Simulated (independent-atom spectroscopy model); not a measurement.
**X-ray reflectivity of WO₃ / IrO₂ / SiO₂**

Model calculation of the specular X-ray reflectivity by Parratt recursion with Névot-Croce roughness and Henke factors; no beam divergence or background; θ is the grazing angle of incidence, not 2θ. Photon energy 8047.8 eV; layers from the top.

```
layer  density (g/cm³)  thickness (nm)  roughness of its top (nm)
  WO₃             6.37            4.12                        0.6
 IrO₂            11.33            23.1                       0.14
 SiO₂              2.2       substrate                        0.8
```

(θ (°), log₁₀ R): (0.090, -0.01), (0.130, -0.02), (0.170, -0.03), (0.210, -0.04), (0.250, -0.05), (0.290, -0.07), (0.330, -0.09), (0.370, -0.13), (0.410, -0.23), (0.450, -0.74), (0.490, -1.18), (0.530, -1.66), (0.570, -2.74), (0.610, -2.17), (0.650, -2.36), (0.690, -2.36), (0.730, -3.12), (0.770, -2.89), (0.810, -2.29), (0.850, -2.46), (0.890, -3.36), (0.930, -2.73), (0.970, -2.44), (1.010, -2.68), (1.050, -3.28), (1.090, -2.94), (1.130, -2.74), (1.170, -2.97), (1.210, -3.52), (1.250, -3.37), (1.290, -3.18), (1.330, -3.37), (1.370, -3.95), (1.410, -4.11), (1.450, -3.83), (1.490, -3.92), (1.530, -4.41), (1.570, -5.43), (1.610, -5.02), (1.650, -4.61)

The reflectivity stays below one half from 0.45° on. Away from its ends the grid shows 7 minima deeper than 0.02 in log₁₀ R, and log₁₀ R is -4.6 at 1.65°.
